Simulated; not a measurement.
The following input was run with an electronic-structure code.

```yaml
crystal:
  lattice:
    - [3.9521031212, 0.0, 0.0]
    - [0.0, 3.9521031212, 0.0]
    - [0.0, 0.0, 3.9521031212]
  atoms:
    - { symbol: Zn, position: [0.0, 0.0, 0.0] }
    - { symbol: B, position: [0.5, 0.0, 0.5] }
    - { symbol: B, position: [0.5, 0.5, 0.0] }
    - { symbol: B, position: [0.0, 0.5, 0.5] }
basis:
  ecutwfc: 420
kpoints:
  mp_grid: { grid: [10, 10, 10] }
hamiltonian:
  xc: pbesol
scf:
  occupations: { method: gaussian, width: 0.1 }
output:
  forces: true
  stress: true
  eigenvalues: true
```

Command:
```bash
dft run input.yaml --threads 1 --pin off --max-ram 1331MiB --backend cpu --events-out ev --progress --plain --runs-dir out
```

All numbers below come from DFT PBEsol, scalar-relativistic, plane waves, PAW.

From the run's log, abridged:

```
Pseudopotentials: kind: paw
Pseudopotential: Zn, paw, valence charge 12, recommended cutoff 420 eV (normal)
Pseudopotential: B, paw, valence charge 3, recommended cutoff 420 eV (normal)
Functional definition: PBEsol
Crystal: 4 atoms, lattice volume = 61.728 Å³
Basis set: ecut = 420 eV, 1213 PW (Γ), exchange–correlation on 54×54×54 points (8 copies of the dense FFT grid, shifted against one another)
Bands: 15, of which v1, the nominal top of the filled ones, is band 11 counted from 1 (10 counted from 0)
Symmetry: 48 space group operations
Space group: Pm-3m (ITA 221), of the structure as read, at distance tolerance 4.0e-5 Å
k-points: 56 of 1000
Initial density: superposition of atomic densities (neutral atoms: chi_scale 0, normalization atom), corrected by the library's trained network
Initial wavefunctions: pseudopotential atomic-orbital guess
Functional: x = pbesol(κ = 0.804, μ = 0.12345679), c = pbesol(β = 0.046)
SCF iter   1: F=—  HF=-3728.646362 eV  |F-HF|=—  |Δ(HF+E_count)|=         —  Δρ=4.85e-3  dr2=1.95e-2  ethr=1.77e-3  ⟨swp⟩=5.0  Hψ=4037  notcnv=0
SCF iter   2: F=—  HF=-3728.642115 eV  |F-HF|=—  |Δ(HF+E_count)|=   4.25e-3  Δρ=2.67e-3  dr2=6.52e-3  ethr=9.29e-5  ⟨swp⟩=1.0  Hψ=1289  notcnv=0
SCF iter   3: F=—  HF=-3728.640483 eV  |F-HF|=—  |Δ(HF+E_count)|=   1.63e-3  Δρ=1.21e-3  dr2=5.27e-4  ethr=3.11e-5  ⟨swp⟩=2.2  Hψ=1337  notcnv=0
SCF iter   4: F=—  HF=-3728.640113 eV  |F-HF|=—  |Δ(HF+E_count)|=   3.70e-4  Δρ=2.08e-4  dr2=1.45e-5  ethr=2.51e-6  ⟨swp⟩=2.1  Hψ=1246  notcnv=0
SCF iter   5: F=—  HF=-3728.640122 eV  |F-HF|=—  |Δ(HF+E_count)|=   8.81e-6  Δρ=4.42e-5  dr2=1.34e-6  ethr=6.92e-8  ⟨swp⟩=2.4  Hψ=1346  notcnv=0
SCF iter   6: F=-3728.640121 eV  HF=-3728.640121 eV  |F-HF|=1.79e-8  |Δ(HF+E_count)|=   2.45e-7  Δρ=9.03e-6  dr2=7.86e-8  ethr=4.76e-10  ⟨swp⟩=3.8  Hψ=3508  notcnv=0
the search or the solves at the SCF's close seem to have found levels that the self-consistency loop had missed (the run counts 1). By its estimate they hold under 1e-12 electrons; where the run keeps them, the occupations were computed again with them
SCF 1 converged in 6 iterations: F = -3728.640121 eV  dr2 = 7.86e-8
SCF converged after 6 iterations
Free energy (F): -3728.640121 eV
Harris-Foulkes:  -3728.640121 eV  (|F-HF|=1.79e-8)
Internal energy: -3728.630336 eV  (E = F + TS)
E sigma→0 (E₀):  -3728.635229 eV
Entropy (-TS):   -0.009786 eV (-2.446 meV/atom)
Fermi energy:    4.653427 eV
--- Per-component energies (eV) ---
  E_band       = -11.984998
  E_kinetic    = 225.606497
  E_local      = -2077.494025  (includes V_loc(G=0)·N_el)
  E_nonlocal   = 659.398576
  E_hartree    = 865.162275
  E_xc         = -214.596286
  E_vxc        = -144.654385  (∫ρ·V_xc dr)
  E_paw        = -2017.136536  (= ΣΔE_a)
  E_vpaw       = -405.167542  (= ΣTr[D̂ρ^β])
  E_aug_tail   = -0.000397  (compensation charges beyond the density's cutoff)
  E_ewald      = -1170.411927
  E_core_change = 0.841488  (= ΣΔE_core)
  E_smearing   = -0.009786  (= −TS)
--- Forces (eV/Å), atoms counted from 1 ---
  atom   1  Zn     0.00000000     0.00000000     0.00000000
  atom   2  B      0.00000000     0.00000000     0.00000000
  atom   3  B      0.00000000     0.00000000     0.00000000
  atom   4  B      0.00000000     0.00000000     0.00000000
--- Stress (GPa, compression-positive) ---
      -26.333504       0.000000       0.000000
        0.000000     -26.333504       0.000000
        0.000000       0.000000     -26.333504
  P = ⅓ Tr σ = -26.3335 GPa (-263.335 kbar)
--- Band table (eV; the first three rows and the last of 56) ---
  k-point 0: bands = ["-5.2573", "-2.1645", "-2.1645", "-1.9832", "-1.9832", "-1.9832", "2.6032", "2.6032", "2.6822", "2.6822", "2.6822", "5.6738", "7.7888", "7.7888", "7.7888"]
  k-point 1: bands = ["-5.1726", "-2.1631", "-2.1596", "-1.9926", "-1.9926", "-1.9828", "1.4126", "2.6315", "2.7759", "2.7759", "3.6334", "6.0640", "7.6279", "7.6817", "7.6817"]
  k-point 2: bands = ["-4.9195", "-2.1667", "-2.1467", "-2.0165", "-2.0165", "-1.9818", "0.1787", "2.7106", "3.0511", "3.0511", "4.2501", "7.0962", "7.2340", "7.2762", "7.2762"]
  k-point 55: bands = ["-2.3406", "-2.3406", "-2.3406", "-1.9306", "-1.9306", "0.5622", "0.5622", "0.5622", "1.2609", "1.5089", "1.5089", "1.5089", "3.2779", "10.3604", "10.3604"]
```

The run converged.

The PBEsol single point behind this (4 atoms in its input) took 9.3 s on one thread (processor not recorded). The program was a development build.
